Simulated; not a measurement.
A run. Input:

Input:
```yaml
crystal:
  lattice:
    - [7.13963, 4.12207, 0.0]
    - [-7.13963, 4.12207, 0.0]
    - [0.0, 0.0, 10.34523]
  atoms:
    - { symbol: Zn, position: [0.166667, 0.333333, 0.625] }
    - { symbol: Zn, position: [0.833333, 0.166667, 0.875] }
    - { symbol: S, position: [0.166667, 0.333333, 0.875] }
    - { symbol: S, position: [0.833333, 0.166667, 0.125] }
    - { symbol: Zn, position: [0.166667, 0.333333, 0.125] }
    - { symbol: Mg, position: [0.833333, 0.166667, 0.375] }
    - { symbol: S, position: [0.166667, 0.333333, 0.375] }
    - { symbol: S, position: [0.833333, 0.166667, 0.625] }
    - { symbol: Zn, position: [0.666667, 0.333333, 0.625] }
    - { symbol: Zn, position: [0.333333, 0.166667, 0.875] }
    - { symbol: S, position: [0.666667, 0.333333, 0.875] }
    - { symbol: S, position: [0.333333, 0.166667, 0.125] }
    - { symbol: Zn, position: [0.666667, 0.333333, 0.125] }
    - { symbol: Zn, position: [0.333333, 0.166667, 0.375] }
    - { symbol: S, position: [0.666667, 0.333333, 0.375] }
    - { symbol: S, position: [0.333333, 0.166667, 0.625] }
    - { symbol: Zn, position: [0.666667, 0.833333, 0.625] }
    - { symbol: Zn, position: [0.333333, 0.666667, 0.875] }
    - { symbol: S, position: [0.666667, 0.833333, 0.875] }
    - { symbol: S, position: [0.333333, 0.666667, 0.125] }
    - { symbol: Mg, position: [0.666667, 0.833333, 0.125] }
    - { symbol: Zn, position: [0.333333, 0.666667, 0.375] }
    - { symbol: S, position: [0.666667, 0.833333, 0.375] }
    - { symbol: S, position: [0.333333, 0.666667, 0.625] }
    - { symbol: Mg, position: [0.166667, 0.833333, 0.625] }
    - { symbol: Mg, position: [0.833333, 0.666667, 0.875] }
    - { symbol: S, position: [0.166667, 0.833333, 0.875] }
    - { symbol: S, position: [0.833333, 0.666667, 0.125] }
    - { symbol: Zn, position: [0.166667, 0.833333, 0.125] }
    - { symbol: Zn, position: [0.833333, 0.666667, 0.375] }
    - { symbol: S, position: [0.166667, 0.833333, 0.375] }
    - { symbol: S, position: [0.833333, 0.666667, 0.625] }
kpoints:
  mp_grid: { grid: [4, 4, 3] }
hamiltonian:
  xc: r2scan
  pseudopotentials: { kind: paw }
scf:
  occupations: { method: gaussian, width: 0.05 }
relax:
  f_tol: 0.02
  max_steps: 150
  cell: {}
output: { eigenvalues: true }
```

Output (shortened):

```
Pseudopotential: Zn, paw, valence charge 12
Pseudopotential: S, paw, valence charge 6
Pseudopotential: Mg, paw, valence charge 10
Functional definition: r2SCAN
Crystal: 32 atoms, lattice volume = 608.921 Å³
Basis set: ecut = 500 eV, 15361 PW (Γ), exchange–correlation on 256×256×320 points (64 copies of the dense FFT grid, shifted against one another)
Bands: 172, of which v1, the nominal top of the filled ones, is band 140 counted from 1 (139 counted from 0)
Symmetry: 2 space group operations
Space group: C2 (ITA 5), of the structure as read, at distance tolerance 8.5e-5 Å
k-points: 17 of 48 (time reversal used)
SCF 1 converged in 9 iterations: F = -62137.248609 eV  dr2 = 3.41e-8
relax step   1: F+E_penalty+E_count = -62137.24860948 eV  Δ(F+E_penalty+E_count) = +0.000e0 eV  max|allowed force component| = 7.794e-1 eV/Å  Δτ_max = 0.0000 Å  P = +2.296 GPa  Ω = 608.921 Å³  (9 SCF iters, dr2 threshold 1.00e-7 eV, accepted)
Crystal: 32 atoms, lattice volume = 625.663 Å³
Basis set: ecut = 500 eV, 15905 PW (Γ), exchange–correlation on 256×256×320 points (64 copies of the dense FFT grid, shifted against one another)
SCF 2 converged in 7 iterations: F = -62137.929364 eV  dr2 = 5.69e-7
relax step   2: F+E_penalty+E_count = -62137.92936386 eV  Δ(F+E_penalty+E_count) = -6.808e-1 eV  max|allowed force component| = 2.681e-1 eV/Å  Δτ_max = 0.0548 Å  P = +0.104 GPa  Ω = 625.663 Å³  energy of the carried Pulay correction = -3.660e-3 eV  (7 SCF …
Crystal: 32 atoms, lattice volume = 631.812 Å³
Basis set: ecut = 500 eV, 15961 PW (Γ), exchange–correlation on 256×256×320 points (64 copies of the dense FFT grid, shifted against one another)
SCF 3 converged in 7 iterations: F = -62138.372492 eV  dr2 = 7.36e-7
relax step   3: F+E_penalty+E_count = -62138.37249190 eV  Δ(F+E_penalty+E_count) = -4.431e-1 eV  max|allowed force component| = 1.574e-1 eV/Å  Δτ_max = 0.0612 Å  P = -0.092 GPa  Ω = 631.812 Å³  energy of the carried Pulay correction = -4.980e-3 eV  (7 SCF …
Crystal: 32 atoms, lattice volume = 640.358 Å³
Basis set: ecut = 500 eV, 16243 PW (Γ), exchange–correlation on 256×256×320 points (64 copies of the dense FFT grid, shifted against one another)
SCF 4 converged in 9 iterations: F = -62138.679073 eV  dr2 = 1.65e-7
relax step   4: F+E_penalty+E_count = -62138.67907334 eV  Δ(F+E_penalty+E_count) = -3.066e-1 eV  max|allowed force component| = 2.459e-1 eV/Å  Δτ_max = 0.2000 Å  P = +0.098 GPa  Ω = 640.358 Å³  energy of the carried Pulay correction = -6.793e-3 eV  (9 SCF …
Crystal: 32 atoms, lattice volume = 644.039 Å³
Basis set: ecut = 500 eV, 16353 PW (Γ), exchange–correlation on 256×256×320 points (64 copies of the dense FFT grid, shifted against one another)
SCF 5 converged in 9 iterations: F = -62139.010444 eV  dr2 = 2.73e-7
relax step   5: F+E_penalty+E_count = -62139.01044374 eV  Δ(F+E_penalty+E_count) = -3.314e-1 eV  max|allowed force component| = 3.683e-1 eV/Å  Δτ_max = 0.1916 Å  P = +0.460 GPa  Ω = 644.039 Å³  energy of the carried Pulay correction = -7.566e-3 eV  (9 SCF …
Crystal: 32 atoms, lattice volume = 649.559 Å³
Basis set: ecut = 500 eV, 16473 PW (Γ), exchange–correlation on 256×256×320 points (64 copies of the dense FFT grid, shifted against one another)
SCF 6 converged in 9 iterations: F = -62139.387497 eV  dr2 = 3.20e-7
relax step   6: F+E_penalty+E_count = -62139.38749686 eV  Δ(F+E_penalty+E_count) = -3.771e-1 eV  max|allowed force component| = 4.104e-1 eV/Å  Δτ_max = 0.1910 Å  P = +1.033 GPa  Ω = 649.559 Å³  energy of the carried Pulay correction = -8.717e-3 eV  (9 SCF …
Crystal: 32 atoms, lattice volume = 658.434 Å³
Basis set: ecut = 500 eV, 16749 PW (Γ), exchange–correlation on 256×256×320 points (64 copies of the dense FFT grid, shifted against one another)
SCF 7 converged in 9 iterations: F = -62139.658864 eV  dr2 = 3.95e-7
relax step   7: F+E_penalty+E_count = -62139.65886385 eV  Δ(F+E_penalty+E_count) = -2.714e-1 eV  max|allowed force component| = 5.102e-1 eV/Å  Δτ_max = 0.1949 Å  P = +0.617 GPa  Ω = 658.434 Å³  energy of the carried Pulay correction = -1.055e-2 eV  (9 SCF …
Crystal: 32 atoms, lattice volume = 672.253 Å³
Basis set: ecut = 500 eV, 17087 PW (Γ), exchange–correlation on 256×256×320 points (64 copies of the dense FFT grid, shifted against one another)
SCF 8 converged in 7 iterations: F = -62140.036370 eV  dr2 = 3.15e-6
relax step   8: F+E_penalty+E_count = -62140.03636977 eV  Δ(F+E_penalty+E_count) = -3.775e-1 eV  max|allowed force component| = 3.508e-1 eV/Å  Δτ_max = 0.2000 Å  P = +0.042 GPa  Ω = 672.253 Å³  energy of the carried Pulay correction = -1.334e-2 eV  (7 SCF …
[...]
Crystal: 32 atoms, lattice volume = 689.198 Å³
SCF 20 converged in 6 iterations: F = -62140.688120 eV  dr2 = 6.10e-11
relax step  20: F+E_penalty+E_count = -62140.68812004 eV  Δ(F+E_penalty+E_count) = -3.900e-4 eV  max|allowed force component| = 1.091e-2 eV/Å  Δτ_max = 0.0000 Å  P = -0.002 GPa  Ω = 689.198 Å³  stress off target by 6.05e-3 GPa  SCF on the basis re-selected at …
SCF converged after 6 iterations
Free energy (F): -62140.688120 eV
Harris-Foulkes:  -62140.688120 eV  (|F-HF|=3.64e-11)
Internal energy: -62140.688120 eV  (E = F + TS)
E sigma→0 (E₀):  -62140.688120 eV
Fermi energy:    5.732221 eV
--- Per-component energies (eV) ---
  E_band       = -1766.387241
  E_kinetic    = 3582.558705
  E_local      = -34540.533609  (includes V_loc(G=0)·N_el)
  E_nonlocal   = 8261.541019
  E_hartree    = 14163.345707
  E_xc         = -3065.781458
  E_vxc        = -2315.825290  (∫ρ·V_xc dr)
  E_paw        = -33149.127228  (= ΣΔE_a)
  E_vpaw       = -5197.605262  (= ΣTr[D̂ρ^β])
  E_aug_tail   = -0.000628  (compensation charges beyond the density's cutoff)
  E_vtau       = 116.785889  (kinetic-family band-sum trace: ∫τ·v_τ [+ j·A + Jᵃ·Aᵃ] dr)
  E_ewald      = -17388.638103
  E_core_change = -4.052525  (= ΣΔE_core)
  E_smearing   =  0.000000  (= −TS)
  E_closure    =  0.000000  (closes the sum)
  Σ components = -62140.688120   (vs F -62140.688120, Δ=0.00e0)
--- Forces (eV/Å), atoms counted from 1 ---
  atom   1  Zn    -0.00100416    -0.00079381    -0.00249792
  atom   2  Zn     0.00075222    -0.00038119     0.00662592
  atom   3  S      0.00209341    -0.00004570    -0.00105337
  atom   4  S     -0.00183999     0.00047360    -0.01090780
  atom   5  Zn    -0.00011488     0.00141723    -0.00102571
  atom   6  Mg     0.00146321    -0.00164677    -0.00329089
  atom   7  S      0.00173296     0.00414086    -0.00030020
  atom   8  S     -0.00250464    -0.00346364     0.00367479
  atom   9  Zn     0.00199717     0.00120537    -0.00246083
  atom  10  Zn     0.00011488     0.00141723     0.00102571
  atom  11  S      0.00039901    -0.00193837    -0.00031422
  atom  12  S     -0.00209341    -0.00004570     0.00105337
  atom  13  Zn    -0.00083159     0.00102823    -0.00252896
  atom  14  Zn     0.00100416    -0.00079381     0.00249792
  atom  15  S     -0.00139031     0.00302657     0.00244736
  atom  16  S     -0.00173296     0.00414086     0.00030020
  atom  17  Zn    -0.00090375     0.00269088    -0.00414079
  atom  18  Zn     0.00083159     0.00102823     0.00252896
  atom  19  S      0.00126868    -0.00245043    -0.00228869
  atom  20  S     -0.00039901    -0.00193837     0.00031422
  atom  21  Mg    -0.00036411    -0.00090065     0.00268615
  atom  22  Zn    -0.00199717     0.00120537     0.00246083
  atom  23  S      0.00261153    -0.00235344    -0.00184399
  atom  24  S      0.00139031     0.00302657    -0.00244736
  atom  25  Mg    -0.00146321    -0.00164677     0.00329089
  atom  26  Mg     0.00036411    -0.00090065    -0.00268615
  atom  27  S      0.00183999     0.00047360     0.01090780
  atom  28  S     -0.00126868    -0.00245043     0.00228869
  atom  29  Zn    -0.00075222    -0.00038119    -0.00662592
  atom  30  Zn     0.00090375     0.00269088     0.00414079
  atom  31  S      0.00250464    -0.00346364    -0.00367479
  atom  32  S     -0.00261153    -0.00235344     0.00184399
  max |Σ_I F_I| component: 1.75e-5 eV/Å
--- Stress (GPa, compression-positive) ---
       -0.006046       0.000000       0.000214
        0.000000      -0.001983       0.000000
        0.000215       0.000000       0.000666
  P = ⅓ Tr σ = -0.0025 GPa (-0.025 kbar)
--- Band table (eV; the first three rows and the last of 17) ---
  k-point 0: bands = ["-73.0190", "-73.0190", "-73.0158", "-73.0158", "-38.1304", "-38.1304", "-38.1247", "-38.1247", "-38.1233", "-38.1233", "-38.1192", "-38.1192", "-38.1157", "-38.1157", "-38.1147", "-38.1147", "-8.9638", "-8.7430", "-8.4622", "-8.3164", …
  k-point 1: bands = ["-73.0190", "-73.0190", "-73.0158", "-73.0158", "-38.1304", "-38.1304", "-38.1247", "-38.1247", "-38.1233", "-38.1233", "-38.1192", "-38.1192", "-38.1157", "-38.1157", "-38.1147", "-38.1147", "-8.9309", "-8.8139", "-8.3924", "-8.3211", …
  k-point 2: bands = ["-73.0190", "-73.0190", "-73.0158", "-73.0158", "-38.1304", "-38.1304", "-38.1247", "-38.1247", "-38.1233", "-38.1233", "-38.1192", "-38.1192", "-38.1157", "-38.1157", "-38.1147", "-38.1147", "-8.8722", "-8.6616", "-8.4230", "-8.3683", …
  k-point 16: bands = ["-73.0190", "-73.0190", "-73.0158", "-73.0158", "-38.1304", "-38.1304", "-38.1247", "-38.1247", "-38.1233", "-38.1233", "-38.1192", "-38.1192", "-38.1157", "-38.1157", "-38.1147", "-38.1147", "-8.6491", "-8.5901", "-8.4866", "-8.4733", …
--- Relaxed structure (18 steps of the walk, 18 accepted, 2 SCFs on fresh bases) ---
  F+E_penalty+E_count = -62140.68812004 eV   max|allowed force component| = 1.091e-2 eV/Å   (the final SCF, on the basis selected at the relaxed cell)
  cell:  # Å, volume = 689.1979 Å³
    - [6.793579303918868, 3.9205137328170427, 0.016069977131423753]
    - [-6.793579303918868, 3.9205137328170427, -0.016069977131423753]
    - [0.02328518557954949, 0.0, 12.93820898800539]
  atoms:
    - { symbol: Zn, position: [0.1543641724267059, 0.32826661837615134, 0.6738738910689651] }
    - { symbol: Zn, position: [0.8343077541836618, 0.1718043907128838, 0.9174778008850725] }
    - { symbol: S, position: [0.16054779013274134, 0.3325733870748098, 0.8610715542650813] }
    - { symbol: S, position: [0.8401017931526132, 0.17609918787910836, 0.09939615934581951] }
    - { symbol: Zn, position: [0.15455113237892018, 0.3254818566269678, 0.16610920609880067] }
    - { symbol: Mg, position: [0.8325972563777004, 0.16450281283267343, 0.42071738600569847] }
    - { symbol: S, position: [0.16565490958892412, 0.3308825564887636, 0.35408754235737977] }
    - { symbol: S, position: [0.8324408505907483, 0.16743931124527364, 0.6111116132243279] }
    - { symbol: Zn, position: [0.6704432339141679, 0.32773474267765046, 0.6742669522454986] }
    - { symbol: Zn, position: [0.3254818566269678, 0.1545511323789202, 0.8338907939011996] }
    - { symbol: S, position: [0.664334265896855, 0.3240104216012541, 0.8612150284348673] }
    - { symbol: S, position: [0.3325733870748098, 0.1605477901327413, 0.13892844573491878] }
    - { symbol: Zn, position: [0.6753092417041007, 0.3262922951703582, 0.166339606295389] }
    - { symbol: Zn, position: [0.32826661837615134, 0.1543641724267059, 0.3261261089310352] }
    - { symbol: S, position: [0.6673741537083482, 0.33145953140468193, 0.35386289945288546] }
    - { symbol: S, position: [0.3308825564887636, 0.16565490958892415, 0.6459124576426205] }
    - { symbol: Zn, position: [0.6709322186666317, 0.8457476408274501, 0.6741353453378686] }
    - { symbol: Zn, position: [0.3262922951703582, 0.6753092417041007, 0.8336603937046111] }
    - { symbol: S, position: [0.66532916206775, 0.8466749195948327, 0.8621556121896425] }
    - { symbol: S, position: [0.32401042160125415, 0.664334265896855, 0.1387849715651332] }
    - { symbol: Mg, position: [0.6745148121100485, 0.8440376226278864, 0.16495663335082542] }
    - { symbol: Zn, position: [0.3277347426776504, 0.6704432339141678, 0.32573304775450157] }
    - { symbol: S, position: [0.6655705129262619, 0.8286194450330797, 0.3585289083645942] }
    - { symbol: S, position: [0.3314595314046819, 0.6673741537083483, 0.6461371005471147] }
    - { symbol: Mg, position: [0.16450281283267346, 0.8325972563777002, 0.5792826139943018] }
    - { symbol: Mg, position: [0.8440376226278864, 0.6745148121100485, 0.8350433666491748] }
    - { symbol: S, position: [0.17609918787910833, 0.8401017931526132, 0.9006038406541806] }
    - { symbol: S, position: [0.8466749195948327, 0.66532916206775, 0.13784438781035782] }
    - { symbol: Zn, position: [0.17180439071288378, 0.8343077541836618, 0.08252219911492775] }
    - { symbol: Zn, position: [0.8457476408274501, 0.6709322186666317, 0.32586465466213166] }
    - { symbol: S, position: [0.16743931124527367, 0.8324408505907483, 0.38888838677567245] }
    - { symbol: S, position: [0.8286194450330798, 0.6655705129262618, 0.6414710916354058] }
```

Cost: very roughly 3 core-hours on shared cores.

The start of the workflow was typed in or built on a structure type; neither database checked (COD, Materials Project) lists it. Whether it is the stable phase at ambient conditions was not checked. The cell was relaxed with r²SCAN under the symmetry of its start; its stability against distortions is not shown here.

Potentials: the later of the program's two PAW sets.

The program is a plane-wave DFT code.
